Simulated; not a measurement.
The relaxed structure here is a generated cell of Ge: the first start was made by placing the elements on the sites of a structure type, and the end was not matched to a known phase here, so it may be hypothetical. Known forms of Ge include space group No. 227.

A relaxed structure of Ge. Method: PBE (plane waves to 420 eV, PAW, scalar-relativistic).

```xyz
1
Lattice="2.7125 0.0000 0.0000 0.0000 2.7125 0.0000 0.0000 0.0000 2.7125" Properties=species:S:1:pos:R:3 pbc="T T T"
Ge     1.3562     1.3562     1.3562
```

Problem. Determine the symmetry and give the standard cell with its independent sites.

Solution. Space group Pm-3m (No. 221); a = 2.712 Å, b = 2.712 Å, c = 2.712 Å, α = 90.00°, β = 90.00°, γ = 90.00°

```json
[
 {"atom": "Ge", "site": "1b", "symmetry": "m-3m", "x": "0.5000", "y": "0.5000", "z": "0.5000"}
]
```

This is the AFLOW prototype A_cP1_221_a (A_h).

Problem. Give the shortest distances between elements (the closest pairs, up to four, under 3.6 Å).

Solution. Ge–Ge 2.71 Å.

- Volume per atom: 19.96 Å³
- Band gap: no gap (metallic)
- Density of states at the Fermi level: about 0.54 states/eV/atom (0.05 eV Fermi–Dirac broadening, 17×17×17 k-mesh)

No spin polarisation in the result.

The run could not lose the symmetry of its start, so the end can be a saddle point.
